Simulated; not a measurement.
CdIn2Te4:
```
CdIn2Te4
1.0
   -3.18100     3.18100     6.29080
    3.18100    -3.18100     6.29080
    3.18100     3.18100    -6.29080
Cd In Te
1 2 4
Direct
  0.00000   0.00000   0.00000
  0.50000   0.50000   0.00000
  0.25000   0.75000   0.50000
  0.40891   0.90404   0.04066
  0.09596   0.13662   0.50487
  0.86338   0.36825   0.95934
  0.63175   0.59109   0.49513
```

Relaxed with r²SCAN. Special points in fractions of this cell's reciprocal vectors: Γ (0.000, 0.000, 0.000); X (0.000, 0.000, 0.500); P (0.250, 0.250, 0.250); N (0.000, 0.500, 0.000); M (0.500, 0.500, -0.500); S (0.314, 0.686, -0.314); S0 (-0.314, 0.314, 0.314); R (-0.128, 0.128, 0.500); G (0.500, 0.500, -0.128).

Question: List the band energies nearest the valence-band maximum at these points for the unnamed program at the r²SCAN level (PAW).

Answer: In eV from the valence-band maximum; about four levels below and three above (degenerate sets whole), none deeper than 8.9 eV; points with the same levels are listed once.

```json
[
 {"k": "Γ", "below": "-1.75 -1.75 -0.09 0.00 0.00", "above": "1.35 2.15 2.73"},
 {"k": "X", "below": "-0.87 -0.62 -0.53 -0.46", "above": "1.68 1.78 3.26"},
 {"k": "P", "below": "-0.90 -0.85 -0.62 -0.57", "above": "1.98 2.20 2.82"},
 {"k": "N", "below": "-1.49 -1.22 -0.95 -0.49", "above": "2.65 2.91 3.69"},
 {"k": "M", "below": "-1.25 -1.25 -0.85 -0.85", "above": "1.85 1.87 2.65 2.65"},
 {"k": "S", "below": "-1.44 -1.26 -0.73 -0.52", "above": "2.27 2.80 3.22"},
 {"k": "R", "below": "-0.96 -0.77 -0.65 -0.56", "above": "1.92 2.06 3.48"}
]
```

Space group I-4. The workflow started from a Materials Project entry (that database holds measured and hypothetical structures alike); the Crystallography Open Database files this formula in space group No. 82, but the cells were not matched. Whether it is the stable phase at ambient conditions was not checked. The cell was relaxed with r²SCAN under the symmetry of its start; its stability against distortions is not shown here. Scalar-relativistic: spin–orbit coupling is off unless named, which matters more the heavier the elements.

Potentials: the earlier of the program's two PAW sets.
